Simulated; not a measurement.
A trial cell of SnS was relaxed with PBEsol (plane waves to 420 eV, PAW, scalar-relativistic).

Before: C2/c (No. 15), mS8; a = 6.830 Å, b = 4.991 Å, c = 7.479 Å, α = γ = 90.00°, β = 99.54°.

After relaxation:

Simulated powder pattern, Cu Kα, λ = 1.54184 Å (kinematic, ideal powder, no thermal factors, no anomalous dispersion; the 24 strongest lines at most, above 1 %, up to 2θ = 90°):

| 2θ (°) | I/Imax (%) |
|---|---|
| 26.89 | 60 |
| 31.14 | 100 |
| 44.62 | 71 |
| 52.87 | 29 |
| 55.42 | 24 |
| 64.94 | 11 |
| 71.61 | 12 |
| 73.78 | 31 |
| 82.23 | 23 |
| 88.44 | 8.9 |

Problem. Identify the relaxed structure from its pattern: crystal system, space group and cell.

Solution. Cubic, Fm-3m (No. 225), cF8, rock salt type; a = b = c = 5.744 Å, α = β = γ = 90.00°. Sites: Sn 4b (0.500, 0.500, 0.500); S 4a (0.000, 0.000, 0.000).

Problem. Index the strongest lines.

Solution. 26.89° (111), 31.14° (200), 44.62° (220), 52.87° (311), 73.78° (420).

No spin polarisation in the result.

The run could not lose the symmetry of its start.

The first start was generated by placing the elements on the sites of a structure type. A measured structure of SnS has the same space group, Fm-3m (No. 225); the sites were not compared with it. Another known form has space group No. 62.
